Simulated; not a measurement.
BaO (rock salt) was relaxed and computed twice (plane waves, PAW), once with PBEsol and once with r²SCAN.

```
                                                                                                     run 1                                     run 2
-------------------------------  -------------------------------------------------------------------------  ----------------------------------------
cell                             a = 5.544 Å, b = 5.544 Å, c = 5.544 Å, α = 90.00°, β = 90.00°, γ = 90.00°  a = b = c = 5.4899 Å, α = β = γ = 90.00°
gap (eV)                                                                                              2.38                                      1.84
ΔH_f (eV/atom)                                                                                       -2.74                                     -2.57
B₀ by P(V) fit (GPa)                                                                                  75.8                                      77.7
K_Hill (GPa)                                                                                          75.9                                      77.8
G_Hill (GPa)                                                                                          37.3                                      37.6
ε∞                                                                                                    3.88                                      4.28
electron conductivity mass (mₑ)                                                                       0.50                                      0.49
Θ_D (K)                                                                                                299                                       299
```

Which run used which functional?

Run 1 is r²SCAN, run 2 is PBEsol.

All cells were relaxed under the symmetry of their starts (and spin orders); stability against distortions was not tested throughout. Scalar-relativistic: spin–orbit coupling is off unless named, which matters more the heavier the elements.

Potentials: the later of the program's two PAW sets.

The program is a plane-wave DFT code.

Formation energies count from the lowest solids of the elements computed at the same level, not from gases.
